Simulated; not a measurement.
Ba6LiNb2IrCl2O12 — ¹⁹¹Ir nuclear quadrupole resonance

Cell: a Materials Project structure (computed, not necessarily an observed phase).

```cif
data_Ba6LiNb2IrCl2O12
_symmetry_space_group_name_H-M 'C2/m'
_symmetry_Int_Tables_number 12
_cell_length_a 10.6761
_cell_length_b 5.9965
_cell_length_c 15.2194
_cell_angle_alpha 90.000
_cell_angle_beta 95.915
_cell_angle_gamma 90.000
loop_
_atom_site_label
_atom_site_type_symbol
_atom_site_symmetry_multiplicity
_atom_site_Wyckoff_symbol
_atom_site_fract_x
_atom_site_fract_y
_atom_site_fract_z
Ba1 Ba 4 i 0.3293 0.0000 0.3634
Ba2 Ba 4 i 0.3517 0.0000 0.7830
Ba4 Ba 4 i 0.7165 0.0000 0.9012
Li Li 2 b 0.5000 0.0000 0.0000
Nb Nb 4 i 0.0290 0.0000 0.8189
Ir Ir 2 a 0.0000 0.0000 0.0000
Cl Cl 4 i 0.6553 0.0000 0.4242
O13 O 8 j 0.4535 0.7518 0.9087
O14 O 8 j 0.6111 0.7368 0.7606
O17 O 4 i 0.8622 0.0000 0.7552
O21 O 4 i 0.8384 0.0000 0.0694
```

One atom of each set is listed; the run and its k-mesh use a cell of 24 atoms with edges of 6.12, 6.12, 15.22 Å.

The numbers come from a DFT calculation (r2SCAN, plane waves and PAW, scalar-relativistic, 500 eV cutoff, Γ-centred 5×5×2 k-points, Fermi–Dirac smearing 0.02 eV).

¹⁹¹Ir: I = 3/2, Q = 816.0 mb (year-2017 value). Static lattice, zero field.

Task: Predict the zero-field ¹⁹¹Ir lines of each site.

Result: For I = 3/2 there is one line, ν = (|C_Q|/2)(1 + η²/3)^½.

```csv
site,atoms,V_zz (10²¹ V/m²),C_Q (MHz),η,line frequencies (MHz)
Ir,1,11.31,223,0.64,118.9
```

Task: And for ¹⁹³Ir (I = 3/2, Q = 751.0 mb) on Ir?

Result: C_Q scales with Q to 205 MHz, with lines at 109.5 MHz.

The largest force is 0.7 eV/Å, so the atoms aren't at the calculated equilibrium and relaxing them would move these values. Spin–orbit coupling is left out, which by the program's warning shifts gradients at and beside heavy atoms such as Ir by some per cent, and by up to a factor of two.

Hardware: 2 threads of Arm Neoverse N1 (aarch64; 8 cores open to the job, memory cap 5.0 GiB, no GPU), a shared host with a load of 1.4 a core. Wall time 4 min, CPU time 8 min, peak memory 2.7 GiB.
